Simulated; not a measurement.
NaTl2MoF6 in space group Fm-3m (No. 225; Na on 4b, Tl on 8c, Mo on 4a, F on 24e) under volume change, r²SCAN (plane waves, PAW), shape and atoms relaxed at each volume.

```json
[
 {"V (Å³/atom)": "14.474", "E − E(relaxed) (meV/atom)": "[?]", "P (GPa)": "[?]", "gap on the k-mesh (eV)": "[?]"},
 {"V (Å³/atom)": "14.951", "E − E(relaxed) (meV/atom)": "10.4", "P (GPa)": "3.72", "gap on the k-mesh (eV)": "1.80"},
 {"V (Å³/atom)": "15.428", "E − E(relaxed) (meV/atom)": "[?]", "P (GPa)": "[?]", "gap on the k-mesh (eV)": "[?]"},
 {"V (Å³/atom)": "15.906", "E − E(relaxed) (meV/atom)": "0.0", "P (GPa)": "0.01", "gap on the k-mesh (eV)": "1.72"},
 {"V (Å³/atom)": "16.383", "E − E(relaxed) (meV/atom)": "2.1", "P (GPa)": "-1.35", "gap on the k-mesh (eV)": "1.67"},
 {"V (Å³/atom)": "16.860", "E − E(relaxed) (meV/atom)": "7.8", "P (GPa)": "-2.45", "gap on the k-mesh (eV)": "1.63"},
 {"V (Å³/atom)": "17.337", "E − E(relaxed) (meV/atom)": "16.5", "P (GPa)": "-3.34", "gap on the k-mesh (eV)": "1.57"}
]
```

**Question.** Some entries are withheld; supply them.

**Answer.** 
- 15.428, E − E(relaxed) (meV/atom): 2.4
- 15.428, P (GPa): 1.68
- 15.428, gap on the k-mesh (eV): 1.76
- 14.474, E − E(relaxed) (meV/atom): 25.0
- 14.474, P (GPa): 6.21
- 14.474, gap on the k-mesh (eV): 1.83

**Question.** What does a third-order Birch–Murnaghan fit give for V₀, B₀ and B′?

**Answer.** V₀ = 15.91 Å³/atom, B₀ = 50.0 GPa, B′ = 5.8.

**Question.** How does the gap respond to pressure near equilibrium?

**Answer.** dE_g/d ln V ≈ -1.5 eV, so dE_g/dP = −(dE_g/d ln V)/B₀ ≈ 29 meV/GPa (for the gap sampled on this mesh).

The workflow started from a Materials Project entry (that database holds measured and hypothetical structures alike); the Crystallography Open Database files this formula in space group No. 225, but the cells were not matched. Whether it is the stable phase at ambient conditions was not checked. The r²SCAN relaxation kept the symmetry of its start; its stability against distortions is not shown here. Spin order of the final state: ferromagnetic, chosen from 3 collinear starts compared on coarse meshes (ties went to the first, and starts can fall back to one state), not a proven ground state. Other orbital occupations within this spin state were not tried. No Hubbard U is applied. Scalar-relativistic: spin–orbit coupling is off unless named, which matters more the heavier the elements.

Potentials: the later of the program's two PAW sets.
